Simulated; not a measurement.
Field gradients at the nuclei in Tl2PdC4N4

The cell is a measured structure from the Crystallography Open Database (COD), its atoms then relaxed with PBE in this cell.

```cif
data_Tl2PdC4N4
_symmetry_space_group_name_H-M 'P2_1/c'
_symmetry_Int_Tables_number 14
_cell_length_a 6.2770
_cell_length_b 7.4370
_cell_length_c 10.0447
_cell_angle_alpha 90.000
_cell_angle_beta 112.526
_cell_angle_gamma 90.000
loop_
_atom_site_label
_atom_site_type_symbol
_atom_site_symmetry_multiplicity
_atom_site_Wyckoff_symbol
_atom_site_fract_x
_atom_site_fract_y
_atom_site_fract_z
Tl Tl 4 e 0.3113 0.8516 0.0823
Pd Pd 2 c 0.0000 0.5000 0.0000
C7 C 4 e 0.2691 0.3347 0.0628
C11 C 4 e 0.9934 0.4983 0.8002
N15 N 4 e 0.4265 0.2358 0.1021
N19 N 4 e 0.9892 0.4976 0.6828
```

One atom of each set is listed.

Computed with an electronic-structure code: DFT, r2SCAN, plane waves and PAW, scalar-relativistic, 500 eV cutoff, Γ-centred 6×5×4 k-points, Fermi–Dirac smearing 0.05 eV.

C_Q = eQV_zz/h, which is 24.18 MHz for Q = 1 b and V_zz = 10²¹ V/m²; η = (V_xx − V_yy)/V_zz.

¹⁰⁵Pd: I = 5/2, Q = 660.0 mb; ¹⁴N: I = 1, Q = 20.44 mb. Q values from Pyykkö, Mol. Phys. 116, 1328 (2018).

```csv
site,atoms,first shell,"V_xx, V_yy, V_zz (10²¹ V/m²)",η,C_Q (MHz)
Tl,4,5 N at 2.82–3.08 Å,"-0.13, -2.04, 2.17",0.88,–
Pd,2,4 C at 1.99 Å; also 4 N at 3.16 Å,"-7.07, -7.25, 14.32",0.01,229
C7,4,"1 N at 1.17 Å, 1 Pd at 1.99 Å, angle 179°","2.66, 2.79, -5.45",0.02,–
C11,4,"1 N at 1.17 Å, 1 Pd at 1.99 Å, angle 180°","2.53, 2.79, -5.32",0.05,–
N15,4,"1 C at 1.17 Å; also 3 Tl at 2.94–3.08 Å, 1 Pd at 3.16 Å","3.22, 4.14, -7.36",0.13,-3.64
N19,4,"1 C at 1.17 Å; also 2 Tl at 2.82 Å, 1 Pd at 3.16 Å","2.89, 4.05, -6.94",0.17,-3.43
```

At N15 and N19 V_zz points along its bond to C (within 1°) in each case. At C7 V_zz points along the shorter of its two bonds, to N (within 1°). At C11 V_zz points along the line of its two bonds (within 1°).

Tl, C have no stable isotope with a ground-state quadrupole moment in the table, so no C_Q is given.

The largest force is 0.8 eV/Å, so the atoms aren't at the calculated equilibrium and relaxing them would move these values. Spin–orbit coupling is left out, which by the program's warning shifts gradients at and beside heavy atoms such as Tl by some per cent, and by up to a factor of two. With these PAW files V_zz is typically within 2 to 3 % of all-electron values, but misses above 10 % occur on Pd. The database entry as given showed forces above 3 eV/Å or a pressure above 30 GPa, though relaxing it moves no atom far.

The run took 8.2 min of wall time (16 min of CPU time) and 2.7 GiB at its peak, on 2 threads of Arm Neoverse N1 (aarch64; 36 cores open to the job, memory cap 5.0 GiB, no GPU), a shared host with a load of 0.9 a core.
